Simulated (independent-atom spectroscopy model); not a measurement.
## Photoelectron survey of BaAs₃

Material: BaAs₃, density 5.319 g/cm³ (from a DFT-relaxed cell). Simulated survey. Each area is atoms × Dirac-Hartree-Slater cross section × dipole angular factor (unpolarised light) × TPP-2M mean free path, with flat transmission and tabulated elemental binding energies, so there are no chemical shifts. The TPP-2M gap parameter is set to 0, which shortens the paths if the solid is an insulator. Listed are full shells bound by more than 14 eV, with kinetic energy above 150 eV and area above 1 % of the strongest (a doublet is listed only if both partners pass the cuts on binding and kinetic energy, and then whole if its stronger partner passes 1 %); Auger lines and the 2s levels of N, O and F are left out, and shallow levels are bands in real solids.

Conditions: photon energy 1486.7 eV, 45° between source and analyser.

```csv
binding energy (eV),assignment,relative intensity
14.8,Ba 5p3/2,2.5
17.0,Ba 5p1/2,1.3
30.3,Ba 5s,1.3
41.7,As 3d,37.1
89.9,Ba 4d5/2,22.1
92.6,Ba 4d3/2,15.3
141.2,As 3p3/2,48.3
146.2,As 3p1/2,25.1
178.6,Ba 4p3/2,15.7
192.0,Ba 4p1/2,7.6
204.7,As 3s,21.7
253.5,Ba 4s,6.0
780.5,Ba 3d5/2,100.0
795.7,Ba 3d3/2,68.3
1063.0,Ba 3p3/2,31.6
1137.0,Ba 3p1/2,12.9
1293.0,Ba 3s,5.7
```
